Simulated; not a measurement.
Monolayer Ti₂NS₂ (M2XT2 MXene (fcc sites)-type, P-3m1 in the vacuum cell, 5 atoms) under equal strain ε along x and y, atoms relaxed, PBE in a plane-wave PAW code. Strained cells keep size and symmetry, so buckling is not allowed; words on stability below refer to the unstrained layer.

```
ε (%)  tension xx (N/m)
-----  ----------------
-4               -11.55
-2                    ?
0                  0.00
2                  4.56
4                  8.28
```

Problem. Fit the shown tensions and predict the withheld one.

Solution. A parabola gives σ = 0.00 + 247.9ε + (-1024)ε² N/m, whose slope estimates C11 + C12. At ε = -0.02 that is -5.37 N/m. The run itself gave -5.33 N/m.

The layer was typed in or built on a layer type; whether it exists free-standing was not checked. The PBE relaxation kept the symmetry of its start; whether a distortion lowers the energy is not shown. The workflow began spin-polarised and lost its moments.

Potentials: the later of the program's two PAW sets.
